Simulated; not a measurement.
NiO:
```
CELL_PARAMETERS angstrom
      1.46188     0.84401     4.72557
     -1.46188     0.84401     4.72557
      0.00000    -1.68803     4.72557
ATOMIC_POSITIONS crystal
  Ni 0.00000 0.00000 0.00000
  O  0.75000 0.75000 0.75000
  Ni 0.50000 0.50000 0.50000
  O  0.25000 0.25000 0.25000
```
Starting moments (μB, in the order of the atoms Ni O Ni O): 1.2 0.0 -1.2 0.0.

Relaxed with PBEsol.

**Question.** Which orbitals make up the states near the band edges in PBEsol in a plane-wave PAW code?

**Answer.** Top 1 eV of the valence band: Ni 3d 83 %, O 2p 15 %. Bottom 1 eV of the conduction band: Ni 3d 72 %, O 2p 23 %. Projections are on Löwdin-orthogonalised atomic valence shells; empty p or d shells of many metals are not among them.

**Question.** Tabulate the density of states.

**Answer.** States/eV per cell of 4 atoms, in 0.25 eV bins, energy from the valence-band maximum.

| E (eV) | total | Ni 3d | O 2p | Ni 4s |
|---|---|---|---|---|
| -7.88 | 0.54 | 0.09 | 0.35 | 0.10 |
| -7.63 | 0.90 | 0.14 | 0.59 | 0.15 |
| -7.38 | 1.36 | 0.22 | 0.90 | 0.21 |
| -7.13 | 2.51 | 0.41 | 1.69 | 0.36 |
| -6.88 | 4.27 | 0.60 | 3.09 | 0.45 |
| -6.63 | 2.80 | 0.35 | 2.13 | 0.21 |
| -6.38 | 1.41 | 0.22 | 1.03 | 0.11 |
| -6.13 | 0.89 | 0.16 | 0.63 | 0.06 |
| -5.88 | 2.18 | 0.45 | 1.59 | 0.06 |
| -5.63 | 3.11 | 0.85 | 2.12 | 0.04 |
| -5.38 | 4.96 | 1.75 | 3.08 | 0.04 |
| -5.13 | 7.79 | 2.95 | 4.70 | 0.04 |
| -4.88 | 4.00 | 1.31 | 2.59 | 0.03 |
| -4.63 | 3.10 | 0.85 | 2.17 | 0.02 |
| -4.38 | 3.00 | 0.74 | 2.19 | 0.01 |
| -4.13 | 2.46 | 0.57 | 1.83 | 0.01 |
| -3.88 | 1.21 | 0.32 | 0.87 | 0.00 |
| -3.63 | 0.68 | 0.19 | 0.48 | 0.00 |
| -3.38 | 0.40 | 0.11 | 0.29 | 0.00 |
| -3.13 | 0.23 | 0.05 | 0.17 | 0.00 |
| -2.88 | 0.13 | 0.04 | 0.08 | 0.00 |
| -2.63 | 0.33 | 0.29 | 0.03 | 0.00 |
| -2.38 | 0.74 | 0.66 | 0.07 | 0.00 |
| -2.13 | 1.59 | 1.43 | 0.14 | 0.00 |
| -1.88 | 3.82 | 3.55 | 0.22 | 0.01 |
| -1.63 | 3.75 | 3.42 | 0.28 | 0.01 |
| -1.38 | 8.79 | 8.02 | 0.62 | 0.05 |
| -1.13 | 7.79 | 6.96 | 0.67 | 0.04 |
| -0.88 | 9.29 | 7.86 | 1.18 | 0.09 |
| -0.63 | 7.15 | 5.80 | 1.15 | 0.06 |
| -0.38 | 9.05 | 7.45 | 1.37 | 0.08 |
| -0.13 | 11.68 | 9.85 | 1.69 | 0.06 |
| 0.12 | 0.00 | 0.00 | 0.00 | 0.00 |
| 0.37 | 0.00 | 0.00 | 0.00 | 0.00 |
| 0.62 | 0.00 | 0.00 | 0.00 | 0.00 |
| 0.87 | 0.49 | 0.37 | 0.06 | 0.02 |
| 1.12 | 2.95 | 2.21 | 0.52 | 0.10 |
| 1.37 | 4.57 | 3.36 | 1.02 | 0.05 |
| 1.62 | 4.48 | 3.08 | 1.27 | 0.01 |
| 1.87 | 3.19 | 2.07 | 1.07 | 0.00 |
| 2.12 | 0.32 | 0.20 | 0.11 | 0.00 |
| 2.37 | 0.01 | 0.00 | 0.00 | 0.01 |
| 2.62 | 0.03 | 0.00 | 0.00 | 0.02 |
| 2.87 | 0.04 | 0.00 | 0.00 | 0.02 |
| 3.12 | 0.06 | 0.00 | 0.01 | 0.03 |
| 3.37 | 0.07 | 0.00 | 0.01 | 0.04 |
| 3.62 | 0.09 | 0.00 | 0.01 | 0.05 |
| 3.87 | 0.11 | 0.00 | 0.02 | 0.06 |
| 4.12 | 0.13 | 0.00 | 0.02 | 0.07 |
| 4.37 | 0.15 | 0.00 | 0.03 | 0.08 |
| 4.62 | 0.18 | 0.00 | 0.04 | 0.10 |
| 4.87 | 0.21 | 0.00 | 0.05 | 0.11 |
| 5.12 | 0.24 | 0.00 | 0.05 | 0.13 |
| 5.37 | 0.29 | 0.01 | 0.06 | 0.16 |
| 5.62 | 0.35 | 0.01 | 0.08 | 0.19 |

Space group R-3m (nearly rock salt). The cell lies within 0.08 Å of space group Fm-3m (rock salt), so the lower symmetry may be a remainder of the relaxation or due to the spin order. The cell was relaxed with PBEsol under the symmetry of its start, as lowered by the spin order. Spin order of the final state: antiferromagnetic, chosen from 5 collinear starts compared on coarse meshes (ties went to the first, and starts can fall back to one state), not a proven ground state. Textbook magnetic order: antiferromagnetic. No Hubbard U is applied.

Potentials: the earlier of the program's two PAW sets. The files were generated under PBE; for other functionals the program regenerates the frozen cores, and for LDA and PBEsol the local potential too.
